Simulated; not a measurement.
YCuO2 in space group R-3m (No. 166; Y on 3b, Cu on 3a, O on 6c), the unnamed program at the PBE level (PAW). The conduction-band minimum lies at Γ, with 1 equivalent valley. Second derivatives d²E/dk² of the lowest band at one valley (eV·Å²), along Cartesian directions:

```csv
direction,d²E/dk²
[100],8.013
[010],8.013
[001],15.23
[110],8.013
[101],11.62
[011],11.62
```

Task: Find the principal effective masses, the density-of-states mass and the conductivity mass.

Result: Off-diagonal terms follow from H_xy = H[110] − (H_xx + H_yy)/2, and m*/mₑ = 7.620 eV·Å² over each eigenvalue: 0.50, 0.95, 0.95. One valley's DOS mass (m₁m₂m₃)^(1/3) = 0.77, conductivity mass 3/(Σ 1/mᵢ) = 0.73 mₑ.

Task: What effective density of states Nc follows at 300 K for parabolic valleys?

Result: Nc = 2.509e19 × 1 × (0.77)^(3/2) ≈ 1.7e19 cm⁻³.

The first step of the workflow began from a Materials Project structure, measured or hypothetical; the Crystallography Open Database copy checked does not list it. Its standing as an ambient phase is unchecked. Symmetry was held in the PBE relaxation; its stability against distortions is not shown here. The run is not spin-polarised. No Hubbard U is applied. Scalar-relativistic: spin–orbit coupling is off unless named, which matters more the heavier the elements.

Potentials: the later of the program's two PAW sets.

Edges and masses are those of Kohn–Sham bands, whose gap is no quasiparticle gap.
